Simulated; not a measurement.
AlTi$_{4}$S$_{8}$ in space group P-3m1 (No. 164; Pearson symbol hP13) at seven volumes, DFT-PBE+D3(BJ) with PAW potentials, shape and atoms relaxed at each. One row is withheld.

| V (Å³/atom) | P (GPa) |
|---|---|
| 15.535 | 8.69 |
| 16.047 | 5.29 |
| 16.559 | 2.42 |
| 17.071 | 0.00 |
| 17.583 | -2.03 |
| 18.096 | -3.74 |
| 18.608 | ? |

### Question
Fit the shown pressures and predict the withheld one.

### Answer
Third-order Birch–Murnaghan: P = (3/2)B₀(x^(7/2) − x^(5/2))[1 + (3/4)(B′ − 4)(x − 1)] with x = (V₀/V)^(2/3). Least squares on the six rows gives V₀ = 17.072 Å³/atom, B₀ = 73.72 GPa, B′ = 4.71. At V = 18.608, x = 0.9442 and P = -5.19 GPa. The run itself gave -5.15 GPa.

The cell is a constructed one: a structure type filled with these elements; neither database checked (COD, Materials Project) lists it. Whether it is the stable phase at ambient conditions was not checked. Symmetry was held in the PBE+D3(BJ) relaxation; whether a distortion lowers the energy is not shown. The run is not spin-polarised.

Potentials: the later of the program's two PAW sets.
